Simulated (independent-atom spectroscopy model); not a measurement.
# X-ray reflectivity of HfO₂ / W / SiO₂

Model calculation of the specular X-ray reflectivity by Parratt recursion with Névot-Croce roughness and Henke factors; no beam divergence or background; θ is the grazing angle of incidence, not 2θ. Photon energy 8047.8 eV; layers from the top.

```
layer  density (g/cm³)  thickness (nm)  roughness of its top (nm)
 HfO₂             9.66            26.7                       0.47
    W            18.82            20.1                        0.7
 SiO₂              2.2       substrate                       0.59
```

```csv
θ (°),log₁₀ R
0.07,-0.01
0.09,-0.01
0.11,-0.02
0.13,-0.02
0.15,-0.02
0.17,-0.03
0.19,-0.03
0.21,-0.04
0.23,-0.04
0.25,-0.05
0.27,-0.05
0.29,-0.06
0.31,-0.07
0.33,-0.08
0.35,-0.10
0.37,-0.14
0.39,-0.22
0.41,-0.52
0.43,-0.76
0.45,-0.44
0.47,-0.72
0.49,-1.66
0.51,-0.66
0.53,-0.55
0.55,-0.85
0.57,-2.10
0.59,-2.34
0.61,-1.41
0.63,-1.06
0.65,-1.22
0.67,-1.99
0.69,-2.58
0.71,-2.54
0.73,-2.86
0.75,-1.73
0.77,-1.50
0.79,-1.70
0.81,-2.52
0.83,-3.17
0.85,-2.52
0.87,-3.08
0.89,-2.72
0.91,-2.06
0.93,-1.94
0.95,-2.22
0.97,-3.20
0.99,-3.10
1.01,-2.63
1.03,-2.88
1.05,-3.35
1.07,-2.65
1.09,-2.40
1.11,-2.55
1.13,-3.22
1.15,-3.47
1.17,-2.82
1.19,-2.79
1.21,-3.21
1.23,-3.62
1.25,-3.05
```

The reflectivity stays below one half from 0.41° on. Away from its ends the grid shows 11 minima deeper than 0.02 in log₁₀ R, and log₁₀ R is -3.0 at 1.25°.
